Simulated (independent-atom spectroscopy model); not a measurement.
Microprobe k-ratios of K₂H₆Pt

Material: K₂H₆Pt, density 3.466 g/cm³ (from a DFT-relaxed cell). k-ratios are calculated against notional pure-element standards by Monte Carlo with 8000 tracks; absorption is included, secondary fluorescence is not, and H to Be give no line.

Beam 15 keV at normal incidence, take-off angle 52.5°.

| line | mass share (%) | k-ratio | k / mass fraction | escaping fraction | mean depth (nm) |
| --- | --- | --- | --- | --- | --- |
| K Kα | 28.0 | 0.270 | 0.96 | 0.80 | 420 |
| Pt Mα | 69.8 | 0.623 | 0.89 | 0.85 | 450 |

Run: 0.60 s of CPU time on 1 thread of Intel(R) Xeon(R) Processor @ 2.60GHz (shared host), peak memory 0.87 GiB. The time includes the standards where they had not yet been cached.
